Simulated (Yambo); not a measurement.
```
GaAlN2
1.0
    3.04868     0.00000     0.00000
    0.00000     3.04868     0.00000
    0.00000     0.00000     4.29118
N Al Ga
2 1 1
Direct
  0.50000   0.00000   0.73941
  0.00000   0.50000   0.26059
  0.50000   0.50000   0.50000
  0.00000   0.00000   0.00000
```

Response from Yambo on PBE (stringent potentials; pw.x of Quantum ESPRESSO, ONCV potentials, without SOC) bands: 10×10×8 mesh, 41 bands, 4 Ry local-field block, 0.2 eV broadening.

**Question.** Give the static electronic dielectric constant without and with local fields along each axis.

**Answer.** 
```csv
field along,"ε(0), independent particles","ε(0), RPA with local fields",refractive index √ε
x,5.00,4.74,2.18
z,5.02,4.74,2.18
```
Electronic (clamped-ion) response only. PBE gaps are usually too small, which raises these values. Convergence of the RPA response with its 10×10×8 mesh was not tested. x, y and z are Cartesian axes of the cell as given.

Geometry strained from the cell relaxed with PBEsol, atoms relaxed again.

The structure is a Materials Project entry; no match was found in the copy of COD used, and its stability was not checked.
